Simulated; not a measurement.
**SnI2: energy from the work of forces and stress**

```xyz
9
Lattice="4.4911 0.0000 0.0000 -2.2433 7.2761 0.0000 -0.0322 -0.3536 11.0962" Properties=species:S:1:pos:R:3 pbc="T T T"
Sn    0.0000    0.0000    0.0000
Sn   -0.0154    3.8003    3.4583
Sn    2.2310    3.1221    7.6379
I    -0.0228    0.9443    8.1453
I     2.2384    5.9781    2.9509
I    -0.0218    5.0206    6.2093
I     2.2374    1.9019    4.8868
I    -0.0333    4.8653   10.2223
I     2.2489    2.0571    0.8738
```

All numbers below come from DFT PBE, scalar-relativistic, plane waves, PAW.

Plane waves to 420 eV, a k mesh through Γ of 6×4×4 on the computed 9-atom cell and Gaussian smearing (0.02 eV); no spin polarisation.

At the start the stress (GPa, compression positive, xx yy zz yz xz xy) is 0.51 0.60 0.57 0.03 0.01 -0.02 and the forces (eV/Å) are Sn1 (0.00, 0.00, 0.00); Sn2 (0.00, -0.07, -0.08); Sn3 (0.00, 0.07, 0.08); I4 (0.01, -0.01, -0.02); I5 (-0.01, 0.01, 0.02); I6 (0.01, 0.04, 0.07); I7 (-0.01, -0.04, -0.07); I8 (0.01, -0.05, -0.06); I9 (-0.01, 0.05, 0.06). Each variant moves atoms by u and then strains the cell by ε, so an atom ends at (r + u)(1 + ε); shears are tensor components, each standing twice in ε. The starting volume is 362.59 Å³.

Variant 1: strain (xx yy zz yz xz xy, %) -0.66 0.94 0.12 -0.48 1.00 0.61, moves (Å) Sn1 (0.095, -0.044, -0.020); Sn2 (-0.011, -0.039, 0.065); Sn3 (0.019, 0.007, -0.075); I4 (0.121, 0.194, 0.008); I5 (-0.100, -0.063, -0.105); I6 (0.083, 0.135, -0.042); I7 (-0.067, 0.064, 0.116); I8 (-0.010, -0.162, 0.014); I9 (-0.129, -0.092, 0.037). There the stress is 0.97 0.96 1.71 0.34 -0.19 0.21 GPa and the forces (eV/Å) are Sn1 (-0.13, -0.29, -0.10); Sn2 (-0.02, 0.17, -0.15); Sn3 (0.12, 0.87, 0.86); I4 (-0.22, -0.48, 0.11); I5 (0.13, 0.01, 0.05); I6 (-0.13, -0.06, 0.05); I7 (0.14, -0.56, -1.00); I8 (-0.02, 0.26, 0.02); I9 (0.13, 0.07, 0.15).

Variant 2: strain (xx yy zz yz xz xy, %) 5.26 -5.83 1.09 2.65 5.79 -0.80, moves (Å) Sn1 (0.028, 0.118, -0.008); Sn2 (0.058, 0.056, -0.010); Sn3 (-0.052, -0.027, 0.095); I4 (-0.089, 0.008, 0.008); I5 (-0.018, -0.044, -0.162); I6 (0.059, -0.027, -0.029); I7 (-0.026, -0.016, 0.067); I8 (0.052, 0.007, 0.020); I9 (-0.013, -0.074, 0.020). There the stress is 0.28 1.85 0.85 -0.65 -1.03 0.60 GPa and the forces (eV/Å) are Sn1 (0.00, -0.30, -0.22); Sn2 (-0.10, -0.43, 0.15); Sn3 (-0.06, 0.21, -0.20); I4 (-0.12, -0.15, -0.15); I5 (0.41, 0.24, 0.34); I6 (-0.10, 0.15, 0.05); I7 (-0.02, 0.01, -0.03); I8 (0.15, 0.04, -0.04); I9 (-0.16, 0.22, 0.11).

Variant 3: strain (xx yy zz yz xz xy, %) -0.17 -5.65 -3.68 -1.08 1.66 -0.40, moves (Å) Sn1 (-0.093, -0.023, -0.036); Sn2 (-0.074, 0.080, -0.029); Sn3 (-0.016, 0.057, -0.200); I4 (-0.036, -0.049, 0.019); I5 (0.029, 0.043, 0.017); I6 (0.073, -0.079, 0.154); I7 (0.077, 0.054, -0.066); I8 (0.002, -0.193, -0.028); I9 (0.037, 0.111, 0.168). There the stress is 3.16 3.90 5.12 0.00 -0.39 0.03 GPa and the forces (eV/Å) are Sn1 (0.10, -0.03, -0.09); Sn2 (0.22, -0.31, -0.56); Sn3 (0.05, -0.07, 1.83); I4 (0.04, -0.18, -0.26); I5 (0.03, 0.41, 0.29); I6 (-0.13, 1.10, -0.40); I7 (-0.24, -1.03, -0.83); I8 (0.06, 0.27, 0.26); I9 (-0.12, -0.16, -0.23).

Variant 4: strain (xx yy zz yz xz xy, %) -3.03 2.93 -3.11 -0.35 -1.40 0.31, moves (Å) Sn2 (0.153, -0.162, -0.085); Sn3 (-0.153, 0.162, 0.085); I4 (0.295, 0.185, -0.010); I5 (-0.295, -0.185, 0.010); I6 (0.253, -0.096, 0.141); I7 (-0.253, 0.096, -0.141); I8 (-0.076, 0.037, 0.053); I9 (0.076, -0.037, -0.053). There the stress is 4.20 3.57 2.21 -0.98 0.62 -0.85 GPa and the forces (eV/Å) are Sn1 (0.00, 0.00, 0.00); Sn2 (-1.07, 0.35, -0.61); Sn3 (1.07, -0.35, 0.61); I4 (-0.59, -0.76, 0.18); I5 (0.59, 0.76, -0.18); I6 (-1.09, 1.02, -0.77); I7 (1.09, -1.02, 0.77); I8 (0.22, -0.27, -0.10); I9 (-0.22, 0.27, 0.10).

Estimate each change of free energy from forces and stresses by the trapezoid rule along the path (r + tu)(1 + tε), t from 0 to 1, and compare with the computed change.

The derivative of the energy along the path is −F·u(1 + tε) for the atoms and −V σ(1 + tε)⁻¹ : ε for the cell, with F, σ and V taken at t (σ positive in compression; 1 eV/Å³ = 160.2 GPa). Averaging t = 0 and t = 1 gives, in meV per atom:
```json
{"variant": "1", "work on atoms": "25.6", "work on cell": "-0.3", "sum": "25.4", "computed": "23.8"}
{"variant": "2", "work on atoms": "10.0", "work on cell": "32.2", "sum": "42.2", "computed": "42.8"}
{"variant": "3", "work on atoms": "35.1", "work on cell": "58.6", "sum": "93.7", "computed": "85.4"}
{"variant": "4", "work on atoms": "107.0", "work on cell": "16.5", "sum": "123.5", "computed": "96.7"}
```

The rule is exact for a quadratic energy surface and overshoots a term ct³ by c/2, so the difference between the last two columns measures the net anharmonic part along the path (terms of opposite sign can cancel, and the finite basis adds a little): 1 to 28 % here. The largest difference belongs to a path far outside the harmonic range.

Cost: 5 runs of about 11 core-minutes in all, on Intel Xeon Platinum 8175M (Skylake/Cascade Lake) (shared hosts).